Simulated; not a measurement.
Relaxed-ion elastic tensor of Sb (diamond, Fd-3m) in GPa (Voigt order), PBEsol in a plane-wave PAW code; density 4.98 g/cm³, 40.60 Å³ per atom.

```
 27.8   38.1   38.1    0.0    0.0    0.0
 38.1   27.8   38.1    0.0    0.0    0.0
 38.1   38.1   27.8    0.0    0.0    0.0
  0.0    0.0    0.0  -20.5    0.0    0.0
  0.0    0.0    0.0    0.0  -20.5    0.0
  0.0    0.0    0.0    0.0    0.0  -20.5
```

Problem. Is the crystal mechanically stable?

Solution. No: the smallest eigenvalue of C is -20.5 GPa.

The start of the workflow was typed in or built on a structure type; neither database checked (COD, Materials Project) lists it. It is not the phase usual at ambient conditions (space group No. 166). The cell was relaxed with PBEsol under the symmetry of its start. At this level the phase is mechanically unstable. As this level gives no gap, shear constants depend on the k-mesh and smearing (Fermi–Dirac, 0.1 eV here). Scalar-relativistic: spin–orbit coupling is off unless named, which matters more the heavier the elements.

Potentials: the earlier of the program's two PAW sets. The files were generated under PBE; for other functionals the program regenerates the frozen cores, and for LDA and PBEsol the local potential too.
